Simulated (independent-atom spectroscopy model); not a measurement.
Calculated thin-foil intensities (RBEB ionisation, xraylib yields and rates) for an ideal detector. Only a fixed set of main lines is modelled (Kα, Kβ; from Sc Lℓ, Lη, Lα, Lβ1-4,6,15, Lγ1-3; from Gd Mα and Mβ, which are rough), and Siegbahn partners within 80 eV are merged at their weighted mean. Lines under 0.5 % are left out. Conditions: 200 keV beam, spectrum up to 10 keV.

Question: Every element of the compound shows at least one peak. Which elements are present, and in what ratio?

| energy (keV) | relative intensity |
| --- | --- |
| 0.743 | 2.6 |
| 0.760 | 0.66 |
| 0.851 | 34.9 |
| 0.868 | 9.6 |
| 0.940 | 1.9 |
| 3.045 | 3.7 |
| 3.272 | 1.2 |
| 3.443 | 100.0 |
| 3.663 | 42.3 |
| 3.734 | 17.7 |
| 3.792 | 0.76 |
| 3.905 | 11.8 |
| 4.121 | 1.9 |
| 4.132 | 5.1 |
| 4.376 | 3.5 |
| 4.529 | 0.58 |
| 4.649 | 47.6 |
| 5.042 | 21.1 |
| 5.062 | 3.2 |
| 5.143 | 5.0 |
| 5.384 | 7.8 |
| 5.792 | 3.5 |
| 6.069 | 1.9 |
| 7.472 | 37.4 |
| 8.265 | 5.1 |

In this model the signal per atom, relative to the largest, is 0.997 for the peak at 7.472, 1.00 for the peak at 3.443, 0.953 for the peak at 4.649.

Answer: La₄Ni₃Sn₈. Assignments: 0.743 Ni Lℓ, 0.760 Ni Lη, 0.851 Ni Lα1,2, 0.868 Ni Lβ1, 0.940 Ni Lβ3,4, 3.045 Sn Lℓ, 3.272 Sn Lη, 3.443 Sn Lα1,2, 3.663 Sn Lβ1, 3.734 Sn Lβ3,4, 3.792 Sn Lβ6, 3.905 Sn Lβ2,15, 4.121 La Lℓ, 4.132 Sn Lγ1, 4.376 Sn Lγ2,3, 4.529 La Lη, 4.649 La Lα1,2, 5.042 La Lβ1, 5.062 La Lβ4, 5.143 La Lβ3, 5.384 La Lβ2,15, 5.792 La Lγ1, 6.069 La Lγ2,3, 7.472 Ni Kα1,2, 8.265 Ni Kβ1,3. Intensity over signal per atom gives Ni 37.4/0.997 ≈ 38, Sn 100.0/1.00 ≈ 100, La 47.6/0.953 ≈ 50, in the ratio 3 : 8 : 4.
